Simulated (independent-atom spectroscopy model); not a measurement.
Model calculation of the angle-resolved photoelectron peak ratio of a uniform film on a substrate, with effective attenuation lengths from TPP-2M inelastic mean free paths (nominal band gaps) corrected for elastic scattering by the single-scattering albedo, Dirac-Hartree-Slater cross sections, magic-angle geometry in the dipole approximation. Angles are from the surface normal. Film Hf (12.83 g/cm³) on SiC (3.21 g/cm³), photon energy 1486.7 eV, peaks Hf 4d5/2 (film) and C 1s (substrate).

Attenuation lengths: 1.84 nm for the film peak in the film, 1.76 nm for the substrate peak in the film and 2.32 nm in the substrate.

Question: The model is R = R∞·[1 − exp(−d/(L_f cos θ))]/exp(−d/(L_s cos θ)), with L_f and L_s the lengths of the film and substrate peaks in the film, and R∞ = 6.373 the ratio of the two bulk signals. How thick is the film?

| emission angle (°) | film/substrate ratio |
| --- | --- |
| 0 | 4.28 |
| 10 | 4.37 |
| 20 | 4.64 |
| 30 | 5.18 |
| 40 | 6.13 |
| 45 | 6.86 |
| 50 | 7.88 |
| 55 | 9.36 |

Answer: d = 0.93 nm. At normal emission 1 − exp(−d/L_f) = 0.396 and exp(−d/L_s) = 0.590, which gives R ≈ 4.28.
